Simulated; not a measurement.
NbSiO in space group P4/nmm (No. 129; Nb on 2c, Si on 2a, O on 2c) at seven volumes, r²SCAN in a plane-wave PAW code, shape and atoms relaxed at each. One row is withheld.

```
V (Å³/atom)  P (GPa)
-----------  -------
11.163             ?
11.532         14.57
11.900          6.68
12.268          0.00
12.636         -5.64
13.004        -10.38
13.372        -14.32
```

Q: Fit the shown pressures and predict the withheld one.

A: Third-order Birch–Murnaghan: P = (3/2)B₀(x^(7/2) − x^(5/2))[1 + (3/4)(B′ − 4)(x − 1)] with x = (V₀/V)^(2/3). Least squares on the six rows gives V₀ = 12.267 Å³/atom, B₀ = 203.8 GPa, B′ = 4.73. At V = 11.163, x = 1.0649 and P = 24.04 GPa. The run itself gave 23.87 GPa.

The start of the workflow was typed in or built on a structure type; neither database checked (COD, Materials Project) lists it. Whether it is the stable phase at ambient conditions was not checked. Symmetry was held in the r²SCAN relaxation; whether a distortion lowers the energy is not shown. The workflow began spin-polarised and lost its moments.

Potentials: the earlier of the program's two PAW sets. The files were generated under PBE; for other functionals the program regenerates the frozen cores, and for LDA and PBEsol the local potential too.
